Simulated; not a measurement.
A run. Input:

Input:
```yaml
crystal:
  lattice:
    - [3.9967429092, 0.0, 0.0]
    - [0.0, 3.9967429092, 0.0]
    - [0.0, 0.0, 3.9967429092]
  atoms:
    - { symbol: Ga, position: [0.0, 0.0, 0.0] }
    - { symbol: Ru, position: [0.0, 0.5, 0.5] }
    - { symbol: Ru, position: [0.5, 0.0, 0.5] }
    - { symbol: Ru, position: [0.5, 0.5, 0.0] }
    - { symbol: C, position: [0.5, 0.5, 0.5] }
kpoints:
  mp_grid: { grid: [10, 10, 10] }
hamiltonian:
  xc: r2scan
  pseudopotentials: { paw: { folder: ./paw }, kind: paw }
scf:
  occupations: { method: gaussian, width: 0.05 }
relax:
  f_tol: 0.002
  max_steps: 60
  cell: { stress_tol: 0.015 }
output: { eigenvalues: true }
```

Output (shortened):

```
Pseudopotential: Ga, paw, valence charge 13
Pseudopotential: Ru, paw, valence charge 16
Pseudopotential: C, paw, valence charge 4
Functional definition: r2SCAN
Crystal: 5 atoms, lattice volume = 63.844 Å³
Basis set: ecut = 500 eV, 1647 PW (Γ), exchange–correlation on 120×120×120 points (64 copies of the dense FFT grid, shifted against one another)
Bands: 39, of which v1, the nominal top of the filled ones, is band 33 counted from 1 (32 counted from 0)
Symmetry: 48 space group operations
Space group: Pm-3m (ITA 221), of the structure as read, at distance tolerance 4.0e-5 Å
k-points: 56 of 1000
SCF iter   1: F=—  HF=-21717.004730 eV  |F-HF|=—  |Δ(HF+E_count)|=         —  Δρ=1.37e-1  dr2=1.39e1  dr2_τ=8.76e-1  ethr=3.10e-3  ⟨swp⟩=5.9  Hψ=7991  notcnv=0
preconditioner: auto → Kerker (q_TF=auto, 2.736 Å⁻¹)
SCF iter   2: F=—  HF=-21713.753117 eV  |F-HF|=—  |Δ(HF+E_count)|=    3.25e0  Δρ=4.18e-2  dr2=7.88e-1  dr2_τ=3.29e-1  ethr=3.10e-3  ⟨swp⟩=2.8  Hψ=4648  notcnv=0  defer=99
SCF iter   3: F=—  HF=-21713.767201 eV  |F-HF|=—  |Δ(HF+E_count)|=   1.41e-2  Δρ=1.88e-2  dr2=8.93e-2  dr2_τ=4.76e-3  ethr=1.21e-3  ⟨swp⟩=2.4  Hψ=3626  notcnv=0  defer=98
SCF iter   4: F=—  HF=-21713.802786 eV  |F-HF|=—  |Δ(HF+E_count)|=   3.56e-2  Δρ=4.06e-3  dr2=5.55e-3  dr2_τ=6.28e-4  ethr=1.37e-4  ⟨swp⟩=2.0  Hψ=3568  notcnv=0  defer=98
SCF iter   5: F=—  HF=-21713.797817 eV  |F-HF|=—  |Δ(HF+E_count)|=   4.97e-3  Δρ=1.35e-3  dr2=5.23e-4  dr2_τ=6.67e-5  ethr=8.54e-6  ⟨swp⟩=2.0  Hψ=3458  notcnv=0  defer=98
SCF iter   6: F=—  HF=-21713.798975 eV  |F-HF|=—  |Δ(HF+E_count)|=   1.16e-3  Δρ=6.00e-4  dr2=1.89e-4  dr2_τ=1.02e-5  ethr=8.04e-7  ⟨swp⟩=2.0  Hψ=3223  notcnv=0  defer=98
SCF iter   7: F=—  HF=-21713.799140 eV  |F-HF|=—  |Δ(HF+E_count)|=   1.65e-4  Δρ=1.88e-4  dr2=2.32e-5  dr2_τ=1.93e-7  ethr=2.91e-7  ⟨swp⟩=3.0  Hψ=3891  notcnv=0  defer=98
SCF iter   8: F=—  HF=-21713.799172 eV  |F-HF|=—  |Δ(HF+E_count)|=   3.20e-5  Δρ=8.31e-5  dr2=3.60e-6  dr2_τ=7.87e-8  ethr=3.57e-8  ⟨swp⟩=2.0  Hψ=3272  notcnv=0  defer=98
SCF iter  10: F=-21713.799177 eV  HF=-21713.799177 eV  |F-HF|=1.85e-8  |Δ(HF+E_count)|=   3.25e-7  Δρ=6.10e-6  dr2=1.74e-8  dr2_τ=5.95e-10  ethr=1.54e-10  ⟨swp⟩=10.9  Hψ=8889  notcnv=0
SCF 1 converged in 10 iterations: F = -21713.799177 eV  dr2 = 1.74e-8
relax step   1: F+E_penalty+E_count = -21713.79917748 eV  Δ(F+E_penalty+E_count) = +0.000e0 eV  max|allowed force component| = 0.0 eV/Å  Δτ_max = 0.0000 Å  P = +0.057 GPa  Ω = 63.844 Å³  (10 SCF iters, dr2 threshold 1.00e-7 eV, accepted)
Crystal: 5 atoms, lattice volume = 63.861 Å³
iter 1 solved again at ethr=3.83e-9 eV; its pass at ethr=3.10e-3 eV (dr2=2.49e-6 eV) is discarded
SCF iter   1: F=—  HF=-21713.799165 eV  |F-HF|=—  |Δ(HF+E_count)|=         —  Δρ=5.17e-5  dr2=2.11e-6  dr2_τ=4.48e-6  ethr=3.83e-9  ⟨swp⟩=2.0  Hψ=9175  notcnv=0
preconditioner: auto → Kerker (q_TF=auto, 2.736 Å⁻¹)
SCF iter   2: F=—  HF=-21713.799172 eV  |F-HF|=—  |Δ(HF+E_count)|=   6.50e-6  Δρ=1.90e-5  dr2=2.25e-7  dr2_τ=6.36e-8  ethr=3.25e-9  ⟨swp⟩=2.0  Hψ=3798  notcnv=0
SCF iter   3: F=—  HF=-21713.799172 eV  |F-HF|=—  |Δ(HF+E_count)|=   1.07e-8  Δρ=8.58e-6  dr2=3.54e-8  dr2_τ=3.77e-9  ethr=3.47e-10  ⟨swp⟩=2.0  Hψ=2591  notcnv=0
SCF iter   4: F=-21713.799172 eV  HF=-21713.799172 eV  |F-HF|=1.53e-9  |Δ(HF+E_count)|=   1.11e-8  Δρ=2.52e-6  dr2=2.42e-9  dr2_τ=1.31e-10  ethr=1.26e-11  ⟨swp⟩=5.0  Hψ=7520  notcnv=0
SCF 2 converged in 4 iterations: F = -21713.799172 eV  dr2 = 2.42e-9
relax step   2: F+E_penalty+E_count = -21713.79917185 eV  Δ(F+E_penalty+E_count) = +5.625e-6 eV  max|allowed force component| = 0.0 eV/Å  Δτ_max = 0.0000 Å  P = -0.016 GPa  Ω = 63.861 Å³  energy of the carried Pulay correction = -7.871e-6 eV  (4 SCF iters, …
Crystal: 5 atoms, lattice volume = 63.857 Å³
iter 1 solved again at ethr=1.90e-10 eV; its pass at ethr=3.10e-3 eV (dr2=1.23e-7 eV) is discarded
SCF iter   1: F=—  HF=-21713.799173 eV  |F-HF|=—  |Δ(HF+E_count)|=         —  Δρ=1.17e-5  dr2=1.04e-7  dr2_τ=2.14e-7  ethr=1.90e-10  ⟨swp⟩=2.0  Hψ=9174  notcnv=0
preconditioner: auto → Kerker (q_TF=auto, 2.736 Å⁻¹)
SCF iter   2: F=—  HF=-21713.799174 eV  |F-HF|=—  |Δ(HF+E_count)|=   3.03e-7  Δρ=3.82e-6  dr2=9.10e-9  dr2_τ=3.06e-9  ethr=1.60e-10  ⟨swp⟩=2.0  Hψ=3783  notcnv=0
SCF iter   3: F=—  HF=-21713.799174 eV  |F-HF|=—  |Δ(HF+E_count)|=  8.37e-11  Δρ=1.81e-6  dr2=1.67e-9  dr2_τ=1.37e-10  ethr=1.40e-11  ⟨swp⟩=2.5  Hψ=3107  notcnv=0
SCF iter   4: F=-21713.799174 eV  HF=-21713.799174 eV  |F-HF|=1.46e-10  |Δ(HF+E_count)|=  5.64e-10  Δρ=5.92e-7  dr2=1.63e-10  dr2_τ=6.34e-12  ethr=1.02e-12  ⟨swp⟩=4.6  Hψ=7254  notcnv=0
SCF 3 converged in 4 iterations: F = -21713.799174 eV  dr2 = 1.63e-10
relax step   3: F+E_penalty+E_count = -21713.79917379 eV  Δ(F+E_penalty+E_count) = -1.940e-6 eV  max|allowed force component| = 0.0 eV/Å  Δτ_max = 0.0000 Å  P = +0.000 GPa  Ω = 63.857 Å³  energy of the carried Pulay correction = -6.128e-6 eV  (4 SCF iters, …
Crystal: 5 atoms, lattice volume = 63.857 Å³
iter 1 solved again at ethr=6.87e-8 eV; its pass at ethr=3.10e-3 eV (dr2=4.46e-5 eV) is discarded
SCF iter   1: F=—  HF=-21713.799176 eV  |F-HF|=—  |Δ(HF+E_count)|=         —  Δρ=7.28e-7  dr2=3.17e-10  dr2_τ=1.40e-11  ethr=6.87e-8  ⟨swp⟩=3.4  Hψ=14491  notcnv=0
preconditioner: auto → Kerker (q_TF=auto, 2.736 Å⁻¹)
SCF iter   2: F=—  HF=-21713.799174 eV  |F-HF|=—  |Δ(HF+E_count)|=   2.64e-6  Δρ=5.09e-7  dr2=1.52e-10  dr2_τ=3.48e-11  ethr=1.00e-12  ⟨swp⟩=3.9  Hψ=5880  notcnv=0
SCF iter   3: F=—  HF=-21713.799174 eV  |F-HF|=—  |Δ(HF+E_count)|=  8.00e-11  Δρ=3.42e-7  dr2=5.67e-11  dr2_τ=2.52e-12  ethr=1.00e-12  ⟨swp⟩=1.0  Hψ=2187  notcnv=0
SCF iter   4: F=—  HF=-21713.799174 eV  |F-HF|=—  |Δ(HF+E_count)|=  1.06e-10  Δρ=1.27e-7  dr2=1.05e-11  dr2_τ=2.59e-12  ethr=1.00e-12  ⟨swp⟩=2.0  Hψ=2564  notcnv=0
SCF iter   5: F=—  HF=-21713.799174 eV  |F-HF|=—  |Δ(HF+E_count)|=  1.09e-11  Δρ=8.51e-8  dr2=5.34e-12  dr2_τ=9.55e-13  ethr=1.00e-12  ⟨swp⟩=5.4  Hψ=8976  notcnv=0
SCF iter   6: F=-21713.799174 eV  HF=-21713.799174 eV  |F-HF|=3.64e-12  |Δ(HF+E_count)|=  3.64e-12  Δρ=5.30e-8  dr2=2.12e-12  dr2_τ=2.66e-13  ethr=1.00e-12  ⟨swp⟩=5.0  Hψ=7352  notcnv=0
SCF 4 converged in 6 iterations: F = -21713.799174 eV  dr2 = 2.12e-12
relax step   4: F+E_penalty+E_count = -21713.79917379 eV  Δ(F+E_penalty+E_count) = -1.237e-10 eV  max|allowed force component| = 0.0 eV/Å  Δτ_max = 0.0000 Å  P = +0.000 GPa  Ω = 63.857 Å³  stress off target by 1.37e-4 GPa  SCF on the basis re-selected at this …
basis re-selected at this cell: Δ(F+E_penalty+E_count) = -1.237e-10 eV, ΔP = +0.000 GPa vs the last step
the relaxation is at rest under the 48 symmetry operations that the run kept from its start: a minimum is not shown …
SCF converged after 6 iterations
Stability not checked: this state was not tested for a lower state beside it, because too few of the mixer's solves of this state at the end of the SCF gave a …
Free energy (F): -21713.799174 eV
Harris-Foulkes:  -21713.799174 eV  (|F-HF|=3.64e-12)
Internal energy: -21713.793328 eV  (E = F + TS)
E sigma→0 (E₀):  -21713.796251 eV
Entropy (-TS):   -0.005845 eV (-1.169 meV/atom)
Fermi energy:    18.615855 eV
--- Per-component energies (eV) ---
  E_band       = -308.238220
  E_kinetic    = 1584.982916
  E_local      = -5431.914070  (includes V_loc(G=0)·N_el)
  E_nonlocal   = 1178.212695
  E_hartree    = 2232.524254
  E_xc         = -593.772560
  E_vxc        = -839.719133  (∫ρ·V_xc dr)
  E_paw        = -12673.800013  (= ΣΔE_a)
  E_vpaw       = -1323.580976  (= ΣTr[D̂ρ^β])
  E_aug_tail   = 0.001923  (compensation charges beyond the density's cutoff)
  E_vtau       = 58.729932  (kinetic-family band-sum trace: ∫τ·v_τ [+ j·A + Jᵃ·Aᵃ] dr)
  E_ewald      = -8008.417777
  E_core_change = -1.610696  (= ΣΔE_core)
  E_smearing   = -0.005845  (= −TS)
  E_closure    = 0.000000  (closes the sum)
  Σ components = -21713.799174   (vs F -21713.799174, Δ=0.00e0)
  [band-id]    e_kinetic+e_local+e_nonlocal+2·e_hartree+e_vxc+e_vpaw+e_augmentation_tail+e_vtau = -308.238205   (vs E_band -308.238220, Δ=1.44e-5)
--- Forces (eV/Å), atoms counted from 1 ---
  atom   1  Ga     0.00000000     0.00000000     0.00000000
  atom   2  Ru     0.00000000     0.00000000     0.00000000
  atom   3  Ru     0.00000000     0.00000000     0.00000000
  atom   4  Ru     0.00000000     0.00000000     0.00000000
  atom   5  C      0.00000000     0.00000000     0.00000000
  max |Σ_I F_I| component: 0.0 eV/Å
--- Stress (GPa, compression-positive) ---
        0.000137       0.000000       0.000000
        0.000000       0.000137       0.000000
        0.000000       0.000000       0.000137
  P = ⅓ Tr σ = 0.0001 GPa (0.001 kbar)
--- Band table (eV; the first three rows and the last of 56) ---
  k-point 0: bands = ["-56.1747", "-56.0648", "-56.0648", "-25.8554", "-25.8554", "-25.8554", "-25.1505", "-25.1505", "-25.1505", "-25.1318", "-25.1318", "-25.1318", "3.4945", "3.4945", "3.5035", "3.5035", "3.5035", "3.5672", "9.4852", "13.9158", "13.9158", …
  k-point 1: bands = ["-56.1723", "-56.0672", "-56.0648", "-25.8512", "-25.8512", "-25.8482", "-25.1526", "-25.1526", "-25.1511", "-25.1410", "-25.1340", "-25.1340", "3.4962", "3.4984", "3.5039", "3.5052", "3.5052", "3.6558", "9.5803", "13.9086", "13.9086", …
  k-point 2: bands = ["-56.1655", "-56.0741", "-56.0648", "-25.8402", "-25.8402", "-25.8283", "-25.1660", "-25.1609", "-25.1609", "-25.1529", "-25.1375", "-25.1375", "3.5004", "3.5051", "3.5084", "3.5098", "3.5098", "3.9035", "9.8530", "13.8696", "13.8963", …
  k-point 55: bands = ["-56.1013", "-56.1013", "-56.1013", "-26.2564", "-25.5120", "-25.5120", "-25.3976", "-25.3976", "-25.3976", "-24.9919", "-24.9919", "-24.9919", "3.4915", "3.4915", "3.4915", "3.5492", "3.5492", "7.5851", "10.2174", "10.2174", "10.2174", …
--- Relaxed structure (3 steps of the walk, 3 accepted, 1 SCFs on fresh bases) ---
  F+E_penalty+E_count = -21713.79917379 eV   max|allowed force component| = 0.0 eV/Å   (the final SCF, on the basis selected at the relaxed cell)
  cell:  # Å, volume = 63.8574 Å³
    - [3.9970271376574527, 0.0, 0.0]
    - [0.0, 3.9970271376574527, 0.0]
    - [0.0, 0.0, 3.9970271376574527]
  atoms:
    - { symbol: Ga, position: [0.0, 0.0, 0.0] }
    - { symbol: Ru, position: [0.0, 0.5, 0.5] }
    - { symbol: Ru, position: [0.5, 0.0, 0.5] }
    - { symbol: Ru, position: [0.5, 0.5, 0.0] }
    - { symbol: C, position: [0.5, 0.5, 0.5] }
```

Cost: very roughly 60 core-seconds on shared cores.

The start of the workflow was typed in or built on a structure type; neither database checked (COD, Materials Project) lists it. Its standing as an ambient phase is unchecked. Symmetry was held in the r²SCAN relaxation; whether a distortion lowers the energy is not shown. The run is not spin-polarised. Scalar-relativistic: spin–orbit coupling is off unless named, which matters more the heavier the elements.

Potentials: the earlier of the program's two PAW sets. The files were generated under PBE; for other functionals the program regenerates the frozen cores, and for LDA and PBEsol the local potential too.

The program is a plane-wave DFT code.
